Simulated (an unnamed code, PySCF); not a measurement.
# What different calculations give for H2BF (SMILES BF)

**Molecular properties.** Dipole moment: 0.86 D (M06-2X/def2-TZVPD, PySCF) [1]. Dipole moment: 0.75 D (PBE0/def2-TZVPD, PySCF) [1]. Highest occupied level: -10.82 eV (M06-2X/def2-TZVPD, PySCF) [1]. Highest occupied level: -9.35 eV (PBE0/def2-TZVPD, PySCF) [1]. Mean static polarisability: 16.5 bohr³ (M06-2X/def2-TZVPD, PySCF) [1]. Mean static polarisability: 17.0 bohr³ (PBE0/def2-TZVPD, PySCF) [1]. Orbital gap: 10.54 eV (M06-2X/def2-TZVPD, PySCF) [1]. Orbital gap: 8.13 eV (PBE0/def2-TZVPD, PySCF) [1]. Atomisation energy: 343.8 kcal/mol (CCSD(T)/CBS(cc-pVQZ,cc-pV5Z) + [CCSDT(Q) - CCSD(T)]/cc-pVQZ + [CCSDTQ - CCSDT(Q)]/cc-pVDZ + core + X2C, the unnamed code) [2].

[1] gas phase, geometry PBE0-D3(BJ)/def2-TZVPD. [2] electronic, to ground-state atoms. No spin-orbit coupling.

Each value carries the errors of the level beside it; levels differ from row to row.
